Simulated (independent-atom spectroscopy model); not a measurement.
**X-ray reflectivity of In / GaAs**

Model calculation of the specular X-ray reflectivity by Parratt recursion with Névot-Croce roughness and Henke factors; no beam divergence or background; θ is the grazing angle of incidence, not 2θ. Photon energy 6930.3 eV; layers from the top.

```
layer  density (g/cm³)  thickness (nm)  roughness of its top (nm)
   In             6.41            18.4                       0.84
 GaAs             5.32       substrate                       0.74
```

(θ (°), log₁₀ R): (0.100, -0.03), (0.150, -0.05), (0.200, -0.07), (0.250, -0.10), (0.300, -0.14), (0.350, -0.22), (0.400, -0.47), (0.450, -0.95), (0.500, -1.44), (0.550, -1.54), (0.600, -1.71), (0.650, -2.06), (0.700, -2.37), (0.750, -2.41), (0.800, -2.45), (0.850, -2.63), (0.900, -2.95), (0.950, -3.19), (1.000, -3.17), (1.050, -3.17), (1.100, -3.33), (1.150, -3.63), (1.200, -3.90), (1.250, -3.89), (1.300, -3.85), (1.350, -3.95), (1.400, -4.22), (1.450, -4.55), (1.500, -4.62), (1.550, -4.53), (1.600, -4.57), (1.650, -4.78), (1.700, -5.14), (1.750, -5.36), (1.800, -5.26), (1.850, -5.22), (1.900, -5.37), (1.950, -5.70), (2.000, -6.08), (2.050, -6.06), (2.100, -5.94), (2.150, -6.00), (2.200, -6.26), (2.250, -6.71), (2.300, -6.94), (2.350, -6.75), (2.400, -6.70), (2.450, -6.87), (2.500, -7.27), (2.550, -7.79)

The reflectivity stays below one half from 0.4° on. Away from its ends the grid shows 5 minima deeper than 0.02 in log₁₀ R, and log₁₀ R is -7.8 at 2.55°.
